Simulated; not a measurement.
Relaxation of a generated trial cell of P in the AFLOW prototype A_hR1_166_a (A10, as in Hg); 1 atom in the cell, which starts as R-3m, hexagonal axes (No. 166), hR1; a = b = 2.991 Å, c = 5.765 Å, α = β = 90.00°, γ = 120.00°. All values below come from PBE (plane waves to 420 eV, PAW, scalar-relativistic). Γ-centred k-mesh 10×10×10 on the run's cell (coarser than for final values), Fermi–Dirac smearing 0.05 eV. This is the first round of the run.

The optimiser's lines from the output (shortened; P is positive under compression):

```
relax step   1: F+E_penalty+E_count = -755.02007149 eV  Δ(F+E_penalty+E_count) = +0.000e0 eV  max|allowed force component| = 0.000e0 eV/Å  Δτ_max = 0.0000 Å  P = -1.339 GPa  Ω = 14.892 Å³  (7 SCF iters, dr2 threshold 1.00e-7 eV, accepted)
relax step   2: F+E_penalty+E_count = -755.12782873 eV  Δ(F+E_penalty+E_count) = -1.078e-1 eV  max|allowed force component| = 0.000e0 eV/Å  Δτ_max = 0.0000 Å  P = -2.166 GPa  Ω = 15.120 Å³  (5 SCF iters, dr2 threshold 1.00e-7 eV, accepted)
relax step   3: F+E_penalty+E_count = -755.24367991 eV  Δ(F+E_penalty+E_count) = -1.159e-1 eV  max|allowed force component| = 0.000e0 eV/Å  Δτ_max = 0.0000 Å  P = -1.295 GPa  Ω = 14.981 Å³  (5 SCF iters, dr2 threshold 1.00e-7 eV, accepted)
relax step   4: F+E_penalty+E_count = -755.36707917 eV  Δ(F+E_penalty+E_count) = -1.234e-1 eV  max|allowed force component| = 0.000e0 eV/Å  Δτ_max = 0.0000 Å  P = +0.354 GPa  Ω = 14.693 Å³  (5 SCF iters, dr2 threshold 1.00e-7 eV, accepted)
relax step   5: F+E_penalty+E_count = -755.49054154 eV  Δ(F+E_penalty+E_count) = -1.235e-1 eV  max|allowed force component| = 0.000e0 eV/Å  Δτ_max = 0.0000 Å  P = +2.113 GPa  Ω = 14.371 Å³  (5 SCF iters, dr2 threshold 1.00e-7 eV, accepted)
relax step   6: F+E_penalty+E_count = -755.58385580 eV  Δ(F+E_penalty+E_count) = -9.331e-2 eV  max|allowed force component| = 0.000e0 eV/Å  Δτ_max = 0.0000 Å  P = +1.834 GPa  Ω = 14.333 Å³  (5 SCF iters, dr2 threshold 1.00e-7 eV, accepted)
relax step   7: F+E_penalty+E_count = -755.59017969 eV  Δ(F+E_penalty+E_count) = -6.324e-3 eV  max|allowed force component| = 0.000e0 eV/Å  Δτ_max = 0.0000 Å  P = +0.572 GPa  Ω = 14.446 Å³  (5 SCF iters, dr2 threshold 1.00e-7 eV, accepted)
relax step   8: F+E_penalty+E_count = -755.59755178 eV  Δ(F+E_penalty+E_count) = -7.372e-3 eV  max|allowed force component| = 0.000e0 eV/Å  Δτ_max = 0.0000 Å  P = +0.086 GPa  Ω = 14.528 Å³  (4 SCF iters, dr2 threshold 1.00e-7 eV, accepted)
relax step   9: F+E_penalty+E_count = -755.59759262 eV  Δ(F+E_penalty+E_count) = -4.084e-5 eV  max|allowed force component| = 0.000e0 eV/Å  Δτ_max = 0.0000 Å  P = -0.018 GPa  Ω = 14.541 Å³  (3 SCF iters, dr2 threshold 1.00e-7 eV, accepted)
relax step  10: F+E_penalty+E_count = -755.59759449 eV  Δ(F+E_penalty+E_count) = -1.869e-6 eV  max|allowed force component| = 0.000e0 eV/Å  Δτ_max = 0.0000 Å  P = +0.004 GPa  Ω = 14.539 Å³  (3 SCF iters, dr2 threshold 4.78e-9 eV, accepted)
relax step  11: F+E_penalty+E_count = -755.60109590 eV  Δ(F+E_penalty+E_count) = -3.501e-3 eV  max|allowed force component| = 0.000e0 eV/Å  Δτ_max = 0.0000 Å  P = +0.328 GPa  Ω = 14.539 Å³  stress off target by 4.84e-1 GPa  SCF on the basis re-selected at this cell (its energy is not comparable with the rows above)  (5 SCF iters)
relax step  12: F+E_penalty+E_count = -755.60119154 eV  Δ(F+E_penalty+E_count) = -9.564e-5 eV  max|allowed force component| = 0.000e0 eV/Å  Δτ_max = 0.0000 Å  P = +0.038 GPa  Ω = 14.574 Å³  (3 SCF iters, dr2 threshold 1.00e-7 eV, accepted)
relax step  13: F+E_penalty+E_count = -755.60119225 eV  Δ(F+E_penalty+E_count) = -7.076e-7 eV  max|allowed force component| = 0.000e0 eV/Å  Δτ_max = 0.0000 Å  P = +0.000 GPa  Ω = 14.578 Å³  (3 SCF iters, dr2 threshold 6.86e-9 eV, accepted)
relax step  14: F+E_penalty+E_count = -755.60119688 eV  Δ(F+E_penalty+E_count) = -4.631e-6 eV  max|allowed force component| = 0.000e0 eV/Å  Δτ_max = 0.0000 Å  P = +0.001 GPa  Ω = 14.578 Å³  stress off target by 1.93e-3 GPa  SCF on the basis re-selected at this cell (its energy is not comparable with the rows above)  (4 SCF iters)
```

From the first to the last row the energy changes by -0.58 eV/atom and the volume by -2.1 %. The last row is marked as not comparable with the walk above it, whose basis was carried along; it does compare with step 1, since both stand on a basis selected at the nominal cutoff for their own cell.

Later rounds, restarted from the end of this one on a renewed k-mesh, logged 4 more steps. The final structure after all rounds: Pm-3m (No. 221), cP1, simple cubic type; a = b = c = 2.4494 Å, α = β = γ = 90.00°. Between re-selections the logged energies stand on a plane-wave basis carried along with the cell. No spin polarisation in the result. The relaxed primitive cell holds an odd number of electrons. A magnetic state may lie lower.

The run could not lose the symmetry of its start.

The relaxed structure has the type that P is known to take under pressure; here it was relaxed at zero pressure, from a generated start.
